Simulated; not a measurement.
# SiRu2, first-principles data

SiRu2:
```xyz
6
Lattice="3.7121 0.0000 0.0000 0.0000 3.7121 0.0000 0.0000 0.0000 5.9140" Properties=species:S:1:pos:R:3 pbc="T T T"
Ru     0.0000     0.0000     0.0000
Ru     1.8561     1.8561     0.0000
Ru     1.8561     0.0000     1.9826
Ru     0.0000     1.8561     3.9313
Si     1.8561     0.0000     4.2946
Si     0.0000     1.8561     1.6193
```

Space group P4/nmm (No. 129); conventional cell a = 3.712 Å, b = 3.712 Å, c = 5.914 Å, α = 90.00°, β = 90.00°, γ = 90.00°.

Method: PBEsol in a plane-wave PAW code. Geometry: relaxed at this level of theory. Other levels are named where they apply.

### Cell and energy

| Property | Result |
|---|---|
| Volume per atom | 13.58 Å³ |
| Density | 9.38 g/cm³ |
| Formation energy from the elements (no fitted shifts) | -0.25 eV/atom |

### Electronic structure

| Property | Result |
|---|---|
| Electronic character | metallic (no gap) |
| Density of states at the Fermi level | 0.75 states/eV per atom (mean over ±0.08 eV) |
| Gap with spin–orbit coupling | none (metallic) |

### Mechanics

| Property | Value |
|---|---|
| Bulk modulus (Birch–Murnaghan fit) | 256 GPa |
| Pressure derivative B′ | 4.7 |

### Phonons

| Property | Value |
|---|---|
| Highest zone-centre frequency | 446 cm⁻¹ |
| Zone-centre stability | no imaginary mode at Γ |

A made-up cell: these elements were put on the sites of a structure type; neither database checked (COD, Materials Project) lists it. Its standing as an ambient phase is unchecked. The cell was relaxed with PBEsol under the symmetry of its start. The run is not spin-polarised. As this level gives no gap, phonon frequencies hold no LO–TO term and depend on the k-mesh and smearing (Fermi–Dirac, 0.1 eV here). The references are the lowest solids computed at this level, not always the standard phases. Scalar-relativistic: spin–orbit coupling is off unless named, which matters more the heavier the elements.

Potentials: the earlier of the program's two PAW sets. The files were generated under PBE; for other functionals the program regenerates the frozen cores, and for LDA and PBEsol the local potential too.
